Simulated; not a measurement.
Data:

LaBi:
```yaml
crystal:
  lattice:
    - [0.00000, 3.33032, 3.33032]
    - [3.33032, 0.00000, 3.33032]
    - [3.33032, 3.33032, 0.00000]
  atoms:
    - { symbol: La, position: [0.50000, 0.50000, 0.50000] }
    - { symbol: Bi, position: [0.00000, 0.00000, 0.00000] }
```

This is the PBE-relaxed structure.

**Question.** All from plane-wave PAW PBE, unless another level is named. Estimate the density of states at the Fermi level.

**Answer.** 0.10 states/eV per atom (mean over ±0.08 eV).

**Question.** Predict the formation energy from the elements (no fitted shifts).

**Answer.** -103 kJ/mol of atoms.

**Question.** What about the gap with spin–orbit coupling?

**Answer.** none (metallic).

Space group Fm-3m (rock salt). The first step of the workflow began from a Materials Project structure, measured or hypothetical; the Crystallography Open Database files this formula in space group No. 225, but the cells were not matched. Whether it is the stable phase at ambient conditions was not checked. The cell was relaxed with PBE under the symmetry of its start; phonons on a q-mesh show no instability. The references are the lowest solids computed at this level, not always the standard phases. Scalar-relativistic: spin–orbit coupling is off unless named, which matters more the heavier the elements.

Potentials: the later of the program's two PAW sets.
